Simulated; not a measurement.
Ge$_{4}$Ir:
```xyz
15
Lattice="6.1991 0.0000 0.0000 -3.0996 5.3686 0.0000 0.0000 0.0000 7.7924" Properties=species:S:1:pos:R:3 pbc="T T T"
Ge    -1.9167     3.3199     5.1949
Ge     1.1828     2.0487     0.0000
Ge     3.8334     0.0000     2.5975
Ge    -0.2548     0.4413     5.1949
Ge     2.8448     4.9273     0.0000
Ge     0.5096     0.0000     2.5975
Ge     4.0113     1.4182     6.8992
Ge     2.9653     2.7648     1.7043
Ge     2.3221     1.1856     4.3017
Ge    -0.7775     4.1830     0.8932
Ge     0.9117     3.9504     6.0882
Ge    -0.1343     2.6038     3.4907
Ir     2.1225     3.6764     3.8962
Ir     1.9540     0.0000     6.4937
Ir    -0.9770     1.6922     1.2987
```

Relaxed with PBEsol. Special points in fractions of this cell's reciprocal vectors: Γ (0.000, 0.000, 0.000); M (0.500, 0.000, 0.000); K (0.333, 0.333, 0.000); A (0.000, 0.000, 0.500); L (0.500, 0.000, 0.500); H (0.333, 0.333, 0.500).

Question: List the band energies nearest the Fermi level at these points for plane-wave PAW PBEsol.

Answer: In eV from the Fermi level; about four levels below and three above (degenerate sets whole), none deeper than 8.9 eV; points with the same levels are listed once.

```csv
k,below,above
Γ,-0.98 -0.98 -0.89 -0.89,1.57 2.08 2.08
M,-0.83 -0.59 -0.25 -0.24,0.67 0.78 1.08
K,-1.30 -1.30 -1.07 -0.30 -0.30,0.95 1.23 1.78 1.78
A,-1.25 -1.25 -0.98 -0.98,0.04 0.10 0.10
L,-0.91 -0.74 -0.60 -0.06,0.47 1.28 1.66
H,-1.01 -0.26 -0.25 -0.25,0.44 0.44 1.50 1.50
```

Space group P3_121. The first step of the workflow began from a Materials Project structure, measured or hypothetical; the Crystallography Open Database copy checked does not list it. Whether it is the stable phase at ambient conditions was not checked. Symmetry was held in the PBEsol relaxation; whether a distortion lowers the energy is not shown. No spin polarisation was allowed. Spin–orbit coupling is left out wherever it is not named.

Potentials: the later of the program's two PAW sets.
